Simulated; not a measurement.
TiCo:
```
TiCo
1.0
    2.98868     0.00000     0.00000
    0.00000     2.98868     0.00000
    0.00000     0.00000     2.98868
Ti Co
1 1
Cartesian
  0.00000   0.00000   0.00000
  1.49434   1.49434   1.49434
```
The run started spin-polarised and ended ferrimagnetic, with the Ti moment opposite to that of Co.

Relaxed with r²SCAN.

Task: Tabulate the valence density and the electron localisation function along the shortest Co–Co contact (2.99 Å), the unnamed program at the r²SCAN level (PAW).

Result: 

| distance from Co (Å) | density (e/Å³) | ELF |
|---|---|---|
| 0.30 | 24.35 | 0.93 |
| 0.45 | 9.61 | 0.70 |
| 0.60 | 3.39 | 0.35 |
| 0.75 | 1.26 | 0.16 |
| 0.90 | 0.55 | 0.11 |
| 1.05 | 0.34 | 0.14 |
| 1.20 | 0.28 | 0.28 |
| 1.34 | 0.25 | 0.44 |
| 1.49 | 0.24 | 0.50 |
| 1.64 | 0.25 | 0.44 |
| 1.79 | 0.28 | 0.28 |
| 1.94 | 0.34 | 0.14 |
| 2.09 | 0.55 | 0.11 |
| 2.24 | 1.26 | 0.16 |
| 2.39 | 3.39 | 0.35 |
| 2.54 | 9.61 | 0.70 |
| 2.69 | 24.35 | 0.93 |

The density is the valence pseudo-density with augmentation charge, so density and ELF within about 1 Å of a nucleus are not all-electron values.

Space group Pm-3m (CsCl type). The cell was relaxed with r²SCAN under the symmetry of its start, as lowered by the spin order. Magnetic state: ferrimagnetic, chosen from 4 collinear starts compared on coarse meshes (ties went to the first, and starts can fall back to one state), not a proven ground state. Other orbital occupations within this spin state were not tried. For itinerant 3d metals, meta-GGAs of the SCAN family and hybrids are commonly reported to give too large moments.

Potentials: the later of the program's two PAW sets.
